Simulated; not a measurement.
TiNF:
```cif
data_F4N4Ti4
_chemical_formula_sum 'Ti4 N4 F4'
_space_group_name_H-M_alt 'I41md'
_space_group_IT_number 109
_space_group_name_Hall 'I 4bw -2'
_cell_length_a 3.85335
_cell_length_b 3.85335
_cell_length_c 9.89876
_cell_angle_alpha 90.000
_cell_angle_beta 90.000
_cell_angle_gamma 90.000
loop_
_atom_site_label
_atom_site_type_symbol
_atom_site_symmetry_multiplicity
_atom_site_Wyckoff_symbol
_atom_site_fract_x
_atom_site_fract_y
_atom_site_fract_z
_atom_site_occupancy
Ti1 Ti 4 a 0.00000 0.00000 0.59840 1
N1 N 4 a 0.00000 0.00000 0.41719 1
F1 F 4 a 0.00000 0.00000 0.85941 1
```
(The calculation used a cell of 6 atoms; values per cell refer to that cell.)

Relaxed at zero pressure with PBEsol (plane waves, PAW).

The volume is lowered by 9 % and shape and atoms relax at that volume. What pressure results, and how do the axes share the change?

13.8 GPa; a -1.5 %, b -1.5 %, c -6.2 %; the energy rises by 45 meV/atom.

The gap sampled on the k-mesh is 1.65 eV before. And after?

1.70 eV.

Give the new structure.


Space group I4₁md (No. 109); a = b = 3.796 Å, c = 9.283 Å, α = β = γ = 90.00°

```tsv
atom	site	symmetry	x	y	z
Ti	4a	2mm.	0.0000	0.0000	0.6007
N	4a	2mm.	0.0000	0.0000	0.4095
F	4a	2mm.	0.0000	0.0000	0.8648
```

The phase is kept; no other phase was compared at this pressure.

Space group I4_1md. The first step of the workflow began from a Materials Project structure, measured or hypothetical; the Crystallography Open Database copy checked does not list it. Its standing as an ambient phase is unchecked. The PBEsol relaxation kept the symmetry of its start; its stability against distortions is not shown here. No spin polarisation was allowed.

Potentials: the later of the program's two PAW sets.
